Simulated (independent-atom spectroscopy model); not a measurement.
## X-ray reflectivity of WSe₂ / MoS₂ / WS₂ / Ir / GaN

Calculated: specular X-ray reflectivity by Parratt recursion with Névot-Croce roughness and Henke factors; no beam divergence or background; θ is the grazing angle of incidence, not 2θ. Photon energy 8047.8 eV; layers from the top.

```
layer  density (g/cm³)  thickness (nm)  roughness of its top (nm)
 WSe₂             8.76              15                       0.52
 MoS₂             5.01            5.38                       0.34
  WS₂             6.41            9.05                       0.99
   Ir            19.51            21.6                       0.93
  GaN             6.15       substrate                       0.57
```

| θ (°) | log₁₀ R |
| --- | --- |
| 0.07 | -0.01 |
| 0.09 | -0.01 |
| 0.11 | -0.02 |
| 0.13 | -0.02 |
| 0.15 | -0.02 |
| 0.17 | -0.03 |
| 0.19 | -0.03 |
| 0.21 | -0.03 |
| 0.23 | -0.04 |
| 0.25 | -0.05 |
| 0.27 | -0.05 |
| 0.29 | -0.06 |
| 0.31 | -0.08 |
| 0.33 | -0.10 |
| 0.35 | -0.16 |
| 0.37 | -0.37 |
| 0.39 | -0.20 |
| 0.41 | -0.26 |
| 0.43 | -0.55 |
| 0.45 | -1.61 |
| 0.47 | -0.57 |
| 0.49 | -0.46 |
| 0.51 | -0.68 |
| 0.53 | -0.97 |
| 0.55 | -0.67 |
| 0.57 | -0.64 |
| 0.59 | -0.84 |
| 0.61 | -1.06 |
| 0.63 | -1.57 |
| 0.65 | -1.90 |
| 0.67 | -1.69 |
| 0.69 | -1.82 |
| 0.71 | -1.69 |
| 0.73 | -1.72 |
| 0.75 | -2.26 |
| 0.77 | -2.26 |
| 0.79 | -1.84 |
| 0.81 | -1.91 |
| 0.83 | -2.12 |
| 0.85 | -2.00 |

The reflectivity stays below one half from 0.43° on. Away from its ends the grid shows 7 minima deeper than 0.02 in log₁₀ R, and log₁₀ R is -2.0 at 0.85°.
